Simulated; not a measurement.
## K₂CO₃: which input changes reach the field gradients?

Cell: a computed structure from the Materials Project (it need not be an observed phase), ions relaxed with PBE at fixed cell.

Space group P6_3/mmc (No. 194); a = 5.7421, c = 6.8159 Å, γ = 120.00°.

```
site  Wyckoff  site symmetry       x       y       z
  K1       2c           -6m2  0.6667  0.3333  0.7500
  K3       2a           -3m.  0.0000  0.0000  0.5000
   C       2d           -6m2  0.3333  0.6667  0.7500
   O       6h            mm2  0.5943  0.7972  0.7500
```

One atom of each set is listed.

Reference run. Level of theory: DFT, PBE, plane waves and PAW, scalar-relativistic, 420 eV cutoff, Γ-centred 4×4×3 k-points, Fermi–Dirac smearing 0.02 eV.

It gives V_zz (10²¹ V/m²) O -11.64 (η 0.99), K1 4.33 (η 0.00), C 2.62 (η 0.00), among others. Each of these runs changes the input as listed (caps on SCF iterations aside):

A. hamiltonian.dispersion: not typed → d3bj; kpoints.mp_grid.shift: not typed → [0.5, 0.5, 0.5]; hamiltonian.xc: pbe → r2scan
B. scf.lower_state_search: not typed → off; hamiltonian.xc: pbe → r2scan
C. basis.ecutwfc: not typed → 36.7 Ry; scf.mixing.algorithm: not typed → anderson; scf.mixing.beta: not typed → 0.1; scf.mixing.ndim: not typed → 8
D. crystal.symmetry: not typed → {detect: false}

(1) Which of these changes matter for the gradients?

## Answers

(1) 

```json
{"run": "A", "O V_zz (η)": "-12.08 (0.99)", "K1 V_zz (η)": "4.51 (0.00)", "C V_zz (η)": "3.10 (0.00)", "largest change of a gradient tensor, all atoms": "0.48", "note": "converged; another functional; cutoff taken 500 eV; the mesh lowers the symmetry"}
{"run": "B", "O V_zz (η)": "-12.08 (0.99)", "K1 V_zz (η)": "4.51 (0.00)", "C V_zz (η)": "3.10 (0.00)", "largest change of a gradient tensor, all atoms": "0.48", "note": "converged; another functional; cutoff taken 500 eV"}
{"run": "C", "O V_zz (η)": "-11.67 (0.99)", "K1 V_zz (η)": "4.33 (0.00)", "C V_zz (η)": "2.63 (0.00)", "largest change of a gradient tensor, all atoms": "0.03", "note": "converged"}
{"run": "D", "O V_zz (η)": "-11.64 (0.99)", "K1 V_zz (η)": "4.33 (0.00)", "C V_zz (η)": "2.62 (0.00)", "largest change of a gradient tensor, all atoms": "0.00", "note": "converged"}
```

Several of them move the gradients by like amounts, and they share one change: hamiltonian.xc: pbe → r2scan.


In run B the shift comes from hamiltonian.xc: the other keys steer the path to self-consistency or leave the density as it is.

In run C the shift comes from basis.ecutwfc: the other keys steer the path to self-consistency or leave the density as it is.

Time and hardware: 5 timed runs behind this (inputs of 12 atoms) took 10 to 33 s of wall time each (median 19 s), on one thread of Arm Neoverse V1. Launch command: `dft run input.yaml --threads 1 --pin off --max-ram 3072MiB --backend cpu --events-out ev --progress --plain --runs-dir out`. The hosts were shared with other jobs. The program was a development build.
